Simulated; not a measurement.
An input:

Input:
```yaml
crystal:
  lattice:
    - [3.64003892, 0.0, 0.0]
    - [-1.82001946, 3.1523661755, 0.0]
    - [0.0, 0.0, 12.0400106742]
  atoms:
    - { symbol: Ti, position: [0.3333333333, 0.6666666667, 0.1174288357] }
    - { symbol: Ti, position: [0.6666666667, 0.3333333333, 0.8825711643] }
    - { symbol: Ti, position: [0.6666666667, 0.3333333333, 0.6174288357] }
    - { symbol: Ti, position: [0.3333333333, 0.6666666667, 0.3825711643] }
    - { symbol: As, position: [0.0, 0.0, 0.0] }
    - { symbol: As, position: [0.0, 0.0, 0.5] }
    - { symbol: As, position: [0.3333333333, 0.6666666667, 0.75] }
    - { symbol: As, position: [0.6666666667, 0.3333333333, 0.25] }
kpoints:
  mp_grid: { grid: [13, 13, 4] }
  band_path:
    path:
      - [[0.0, 0.0, 0.0], [0.5, 0.0, 0.0], [0.3333333333, 0.3333333333, 0.0], [0.0, 0.0, 0.0], [0.0, 0.0, 0.5], [0.5, 0.0, 0.5], [0.3333333333, 0.3333333333, 0.5], [0.0, 0.0, 0.5]]  # Γ-M-K-Γ-A-L-H-A
      - [[0.5, 0.0, 0.5], [0.5, 0.0, 0.0]]  # L-M
      - [[0.3333333333, 0.3333333333, 0.5], [0.3333333333, 0.3333333333, 0.0]]  # H-K
    npoints: 12
hamiltonian:
  xc: r2scan
  pseudopotentials: { paw: { folder: ./paw }, kind: paw }
scf:
  n_extra_bands: 16
  convergence: { dr2_threshold: 0.0000000001 }
  occupations: { method: gaussian, width: 0.05 }
checkpoint: { write: metal.run }
output:
  forces: true
  stress: true
  eigenvalues: true
  cutoff_correction: 700 eV
  dos:
    e_range: [-15.0, 12.0]
    de: 0.05
    nscf_kmesh: { grid: [20, 20, 6] }
    projected: { site_lists: { cell: [As, Ti] } }
```

Task: How many symmetry operations and irreducible k-points will the run report?

Result: 24 operations, 63 of 676 k-points.

Task: With a cutoff of 500 eV, how many plane waves at Γ?

Result: 3547.

It took very roughly 4 core-minutes on shared server cores.

Space group P6_3/mmc. The workflow started from a Materials Project entry (that database holds measured and hypothetical structures alike); the Crystallography Open Database files this formula in space group No. 194, but the cells were not matched. Whether it is the stable phase at ambient conditions was not checked. The cell was relaxed with r²SCAN under the symmetry of its start; whether a distortion lowers the energy is not shown. The run is not spin-polarised.

Potentials: the earlier of the program's two PAW sets. The files were generated under PBE; for other functionals the program regenerates the frozen cores, and for LDA and PBEsol the local potential too.

The program is a plane-wave DFT code.
